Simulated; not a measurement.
A run. Input:

Input:
```yaml
crystal:
  lattice:
    - [3.2956619627, 0.0, 0.0]
    - [-1.6478309814, 2.854126982, 0.0]
    - [0.0, 0.0, 4.0173704915]
  atoms:
    - { symbol: Li, position: [0.3333333333, 0.6666666667, 0.75] }
    - { symbol: F, position: [0.6666666667, 0.3333333333, 0.75] }
    - { symbol: F, position: [0.3333333333, 0.6666666667, 0.25] }
    - { symbol: Li, position: [0.6666666667, 0.3333333333, 0.25] }
kpoints:
  mp_grid: { grid: [10, 10, 7] }
basis: { xc_grid: 2 }
hamiltonian:
  xc: pbesol
  pseudopotentials: { kind: paw }
scf:
  occupations: { method: gaussian, width: 0.01 }
relax:
  f_tol: 0.002
  max_steps: 60
  cell: { stress_tol: 0.03 }
output: { eigenvalues: true }
```

Output (shortened):

```
Pseudopotential: Li, paw, valence charge 3
Pseudopotential: F, paw, valence charge 7
Functional definition: PBEsol
Crystal: 4 atoms, lattice volume = 37.788 Å³
Basis set: ecut = 420 eV, 745 PW (Γ), exchange–correlation on 48×48×54 points (8 copies of the dense FFT grid, shifted against one another)
Bands: 14, of which v1, the nominal top of the filled ones, is band 10 counted from 1 (9 counted from 0)
Symmetry: 24 space group operations
Space group: P63/mmc (ITA 194), of the structure as read, at distance tolerance 3.4e-5 Å
k-points: 56 of 700
SCF iter   1: F=—  HF=-2013.060822 eV  |F-HF|=—  |Δ(HF+E_count)|=         —  Δρ=1.26e-2  dr2=3.57e-2  ethr=1.77e-3  ⟨swp⟩=5.9  Hψ=3757  notcnv=0
preconditioner: auto → none
SCF iter   2: F=—  HF=-2013.050307 eV  |F-HF|=—  |Δ(HF+E_count)|=   1.05e-2  Δρ=4.93e-3  dr2=4.72e-3  ethr=1.78e-4  ⟨swp⟩=2.1  Hψ=1893  notcnv=0
SCF iter   3: F=—  HF=-2013.048664 eV  |F-HF|=—  |Δ(HF+E_count)|=   1.64e-3  Δρ=6.66e-4  dr2=7.42e-5  ethr=2.36e-5  ⟨swp⟩=2.0  Hψ=1358  notcnv=0
SCF iter   4: F=—  HF=-2013.048626 eV  |F-HF|=—  |Δ(HF+E_count)|=   3.85e-5  Δρ=1.09e-4  dr2=1.36e-6  ethr=3.71e-7  ⟨swp⟩=2.0  Hψ=1568  notcnv=0
SCF iter   5: F=—  HF=-2013.048585 eV  |F-HF|=—  |Δ(HF+E_count)|=   4.09e-5  Δρ=3.28e-5  dr2=2.65e-7  ethr=6.78e-9  ⟨swp⟩=2.0  Hψ=1344  notcnv=0
SCF iter   6: F=-2013.048585 eV  HF=-2013.048585 eV  |F-HF|=2.32e-9  |Δ(HF+E_count)|=   1.23e-8  Δρ=5.28e-6  dr2=6.21e-9  ethr=5.00e-10  ⟨swp⟩=4.9  Hψ=3218  notcnv=0
SCF 1 converged in 6 iterations: F = -2013.048585 eV  dr2 = 6.21e-9
relax step   1: F+E_penalty+E_count = -2013.04858472 eV  Δ(F+E_penalty+E_count) = +0.000e0 eV  max|allowed force component| = 1.006e-16 eV/Å  Δτ_max = 0.0000 Å  P = +0.016 GPa  Ω = 37.788 Å³  (6 SCF iters, dr2 threshold 1.00e-7 eV, accepted)
Crystal: 4 atoms, lattice volume = 37.791 Å³
iter 1 solved again at ethr=6.37e-11 eV; its pass at ethr=3.10e-3 eV (dr2=1.27e-8 eV) is discarded
SCF iter   1: F=—  HF=-2013.048616 eV  |F-HF|=—  |Δ(HF+E_count)|=         —  Δρ=8.13e-6  dr2=1.39e-8  ethr=6.37e-11  ⟨swp⟩=2.0  Hψ=4646  notcnv=0
preconditioner: auto → none
SCF iter   2: F=—  HF=-2013.048572 eV  |F-HF|=—  |Δ(HF+E_count)|=   4.35e-5  Δρ=7.40e-6  dr2=1.04e-8  ethr=6.37e-11  ⟨swp⟩=2.0  Hψ=1345  notcnv=0
SCF iter   3: F=-2013.048572 eV  HF=-2013.048572 eV  |F-HF|=3.90e-10  |Δ(HF+E_count)|=   1.87e-9  Δρ=3.40e-6  dr2=1.99e-9  ethr=1.15e-11  ⟨swp⟩=2.0  Hψ=2801  notcnv=0
SCF 2 converged in 3 iterations: F = -2013.048572 eV  dr2 = 1.99e-9
relax step   2: F+E_penalty+E_count = -2013.04857248 eV  Δ(F+E_penalty+E_count) = +1.225e-5 eV  max|allowed force component| = 2.009e-17 eV/Å  Δτ_max = 0.0000 Å  P = +0.010 GPa  Ω = 37.791 Å³  energy of the carried Pulay correction = -1.294e-5 eV  (3 SCF …
Crystal: 4 atoms, lattice volume = 37.791 Å³
iter 1 solved again at ethr=1.22e-7 eV; its pass at ethr=3.10e-3 eV (dr2=2.44e-5 eV) is discarded
SCF iter   1: F=—  HF=-2013.048625 eV  |F-HF|=—  |Δ(HF+E_count)|=         —  Δρ=9.70e-6  dr2=1.99e-8  ethr=1.22e-7  ⟨swp⟩=2.0  Hψ=5654  notcnv=0
preconditioner: auto → none
SCF iter   2: F=—  HF=-2013.048581 eV  |F-HF|=—  |Δ(HF+E_count)|=   4.35e-5  Δρ=1.01e-5  dr2=2.20e-8  ethr=9.96e-11  ⟨swp⟩=2.0  Hψ=1344  notcnv=0
SCF iter   3: F=—  HF=-2013.048581 eV  |F-HF|=—  |Δ(HF+E_count)|=   4.90e-9  Δρ=3.71e-6  dr2=2.55e-9  ethr=9.96e-11  ⟨swp⟩=2.8  Hψ=1252  notcnv=0
SCF iter   4: F=—  HF=-2013.048581 eV  |F-HF|=—  |Δ(HF+E_count)|=  3.87e-10  Δρ=2.18e-6  dr2=8.10e-10  ethr=1.27e-11  ⟨swp⟩=1.0  Hψ=784  notcnv=0
SCF iter   5: F=—  HF=-2013.048581 eV  |F-HF|=—  |Δ(HF+E_count)|=  5.26e-10  Δρ=3.78e-7  dr2=2.39e-11  ethr=4.05e-12  ⟨swp⟩=2.5  Hψ=1311  notcnv=0
SCF iter   6: F=-2013.048581 eV  HF=-2013.048581 eV  |F-HF|=1.59e-12  |Δ(HF+E_count)|=  1.48e-11  Δρ=1.99e-7  dr2=7.32e-12  ethr=1.00e-12  ⟨swp⟩=4.0  Hψ=2687  notcnv=0
SCF 3 converged in 6 iterations: F = -2013.048581 eV  dr2 = 7.32e-12
relax step   3: F+E_penalty+E_count = -2013.04858135 eV  Δ(F+E_penalty+E_count) = -8.871e-6 eV  max|allowed force component| = 7.112e-17 eV/Å  Δτ_max = 0.0000 Å  P = +0.011 GPa  Ω = 37.791 Å³  stress off target by 2.38e-2 GPa  SCF on the basis re-selected at …
basis re-selected at this cell: Δ(F+E_penalty+E_count) = -8.871e-6 eV, ΔP = +0.001 GPa vs the last step
the relaxation is at rest under the 24 symmetry operations that the run kept from its start: a minimum is not shown …
SCF converged after 6 iterations
Free energy (F): -2013.048581 eV
Harris-Foulkes:  -2013.048581 eV  (|F-HF|=1.59e-12)
Internal energy: -2013.048581 eV  (E = F + TS)
E sigma→0 (E₀):  -2013.048581 eV
Fermi energy:    3.592545 eV
--- Per-component energies (eV) ---
  E_band       = -257.199577
  E_kinetic    = 459.760343
  E_local      = -1446.713705  (includes V_loc(G=0)·N_el)
  E_nonlocal   = 81.764773
  E_hartree    = 518.215347
  E_xc         = -180.371736
  E_vxc        = -232.830441  (∫ρ·V_xc dr)
  E_paw        = -427.024786  (= ΣΔE_a)
  E_vpaw       = -155.615342  (= ΣTr[D̂ρ^β])
  E_aug_tail   = 0.004018  (compensation charges beyond the density's cutoff)
  E_ewald      = -1018.767720
  E_core_change = 0.084885  (= ΣΔE_core)
  E_smearing   =  0.000000  (= −TS)
  E_closure    =  0.000000  (closes the sum)
  Σ components = -2013.048581   (vs F -2013.048581, Δ=0.00e0)
  [band-id]    e_kinetic+e_local+e_nonlocal+2·e_hartree+e_vxc+e_vpaw+e_augmentation_tail = -257.199660   (vs E_band -257.199577, Δ=-8.36e-5)
--- Forces (eV/Å), atoms counted from 1 ---
  atom   1  Li     0.00000000     0.00000000     0.00000000
  atom   2  F      0.00000000     0.00000000     0.00000000
  atom   3  F      0.00000000     0.00000000     0.00000000
  atom   4  Li     0.00000000     0.00000000     0.00000000
  max |Σ_I F_I| component: 2.54e-17 eV/Å
--- Stress (GPa, compression-positive) ---
        0.023826       0.000000       0.000000
        0.000000       0.023826       0.000000
        0.000000       0.000000      -0.013538
  P = ⅓ Tr σ = 0.0114 GPa (0.114 kbar)
--- Band table (eV; the first three rows and the last of 56) ---
  k-point 0: bands = ["-40.3686", "-40.2851", "-19.9565", "-19.3020", "-3.0789", "-1.4591", "-1.4591", "-0.6670", "-0.6670", "-0.1985", "7.3836", "14.3086", "15.9745", "16.2716"]
  k-point 1: bands = ["-40.3642", "-40.2890", "-19.9319", "-19.3434", "-2.9207", "-1.4187", "-1.4187", "-0.7050", "-0.7050", "-0.3270", "7.6123", "13.4249", "16.2372", "16.2372"]
  k-point 2: bands = ["-40.3521", "-40.3001", "-19.8589", "-19.4536", "-2.4868", "-1.3059", "-1.3059", "-0.8113", "-0.8113", "-0.6931", "8.2688", "11.9870", "16.2110", "16.2110"]
  k-point 55: bands = ["-40.3120", "-40.3097", "-19.6628", "-19.6450", "-2.2669", "-2.1964", "-2.0414", "-1.7382", "-0.4011", "-0.3302", "11.3012", "11.9278", "13.3727", "13.5558"]
--- Relaxed structure (2 steps of the walk, 2 accepted, 1 SCFs on fresh bases) ---
  F+E_penalty+E_count = -2013.04858135 eV   max|allowed force component| = 7.112e-17 eV/Å   (the final SCF, on the basis selected at the relaxed cell)
  cell:  # Å, volume = 37.7914 Å³
    - [3.2958297717289446, 2.886894057488678e-11, 0.0]
    - [-1.6479148858894737, 2.854272308851899, 0.0]
    - [0.0, 0.0, 4.017289035170244]
  atoms:
    - { symbol: Li, position: [0.3333333333333334, 0.6666666666666667, 0.7500000000000002] }
    - { symbol: F, position: [0.6666666666666667, 0.33333333333333337, 0.7500000000000002] }
    - { symbol: F, position: [0.3333333333333334, 0.6666666666666667, 0.25000000000000006] }
    - { symbol: Li, position: [0.6666666666666667, 0.33333333333333337, 0.25000000000000006] }
```

Cost: about 6 core-seconds (a rough figure) on shared cores.

Space group P6_3/mmc. The start of the workflow was typed in or built on a structure type; neither database checked (COD, Materials Project) lists it. It is not the phase usual at ambient conditions (space group No. 225). Symmetry was held in the PBEsol relaxation; whether a distortion lowers the energy is not shown.

Potentials: the later of the program's two PAW sets.

The program is a plane-wave DFT code.
